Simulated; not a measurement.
Nb4GaSe8, in the lowest of the structures calculated here: F-43m (No. 216), cF52; a = b = c = 10.365 Å, α = β = γ = 90.00°; Nb 16e (0.853, 0.853, 0.853); Ga 4c (0.250, 0.250, 0.250); Se 16e (0.115, 0.115, 0.115); Se 16e (0.614, 0.614, 0.614). Level of theory: PBEsol (plane waves to 420 eV, PAW, scalar-relativistic). Element references, the lowest calculated here: Nb (Im-3m), Se (P3₁21), Ga (Cmce).

Total energies (eV/atom, σ → 0; comparable only within this code, potentials and settings):

| phase | E (eV/atom) |
|---|---|
| Nb4GaSe8 (F-43m) | -5009.972 |
| Nb (Im-3m) | -4495.455 |
| Se (P3₁21) | -5424.207 |
| Ga (Cmce) | -3743.203 |
| Ga2Se3 (Cc) | -4752.365 |

**Question.** What is the formation energy of this F-43m form of Nb4GaSe8 from the elements?

**Answer.** E_f = -5009.972 − [4 × (-4495.455) + 1 × (-3743.203) + 8 × (-5424.207)] / 13 = -0.84 eV/atom (-11.0 eV per formula unit).

Static energies, no anion corrections, no zero-point energy. Values are rounded to 0.01 eV/atom. All phases were run without spin polarisation, which leaves out the local moment of Nb4GaSe8 (one unpaired electron per Nb4 cluster).
